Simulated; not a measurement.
# PaIr₂ in the AlB2-type structure

Level of theory: DFT, PBEsol, scalar-relativistic, collinear spin; plane waves to 420 eV with PAW datasets, Γ-centred 8×8×8 mesh, 0.05 eV Gaussian smearing; PAW files: the program's generated set soft_2.

```yaml
crystal:
  lattice:
    - [4.29502, 0.00000, 0.00000]
    - [-2.14751, 3.71960, 0.00000]
    - [0.00000, 0.00000, 3.66294]
  atoms:
    - { symbol: Pa, position: [0.00000, 0.00000, 0.00000] }
    - { symbol: Ir, position: [0.33333, 0.66667, 0.50000] }
    - { symbol: Ir, position: [0.66667, 0.33333, 0.50000] }
```

The start was a prototype's sites filled with these elements, not a measured cell.

Magnetic state: non-magnetic, site spin moments none.

The cell has space group P6/mmm (read at 0.01 Å). In it the stress is -0.08, -0.08, 0.03, 0.00, 0.00, 0.00 GPa, so the shape isn't fully relaxed, and the largest force component 0.000 eV/Å. Each change below starts from this cell, without further relaxation. Stress is in GPa, positive in compression, in the order xx, yy, zz, yz, xz, xy; energies are counted from the cell above and are free energies with the smearing's entropy, which match forces and stress in a metal.

**Question.** What happens when atom 2 (Ir) is moved by 0.05 Å along x?

**Answer.** The energy changes by 22.4 meV per cell, and the force on it along the shift is -0.886 eV/Å (−F/u = 17.72 eV/Å²). Stress: 0.14, 0.34, 0.12, 0.00, 0.00, -2.38.
```
atom  Fx (eV/Å)      Fy     Fz
 Pa1      0.008   0.005  0.000
 Ir2     -0.886   0.070  0.000
 Ir3      0.878  -0.075  0.000
```
In a harmonic crystal the energy would rise by −½F·u = ½ × 17.72 × 0.05² eV = 22.1 meV, which matches.

**Question.** What stress follows from an engineering strain of -2 % in zz, atoms carried along?

**Answer.** 2.64, 2.64, 3.96, 0.00, 0.00, 0.00 GPa; the energy changes by 14.5 meV per cell.
The change of the stress over the strain gives a clamped-atom stiffness of about 196 GPa for this component, a secant value that lies under the elastic constant in tension and over it in compression, by several per cent for each per cent of strain.
In a harmonic crystal the energy would rise by V(½Cε² − σ₀ε), with σ₀ the stress of the unstrained cell, = 14.6 meV, which matches.

These numbers lack spin–orbit coupling. The run wasn't fully tested for a lower electronic state. The starting moments died out; a magnetic state reached from other starts isn't excluded.

Run times: 3 timed runs behind this (inputs of 3 atoms) took 10 to 33 s of wall time each, on 4 threads (processor not recorded). The program was a development build.
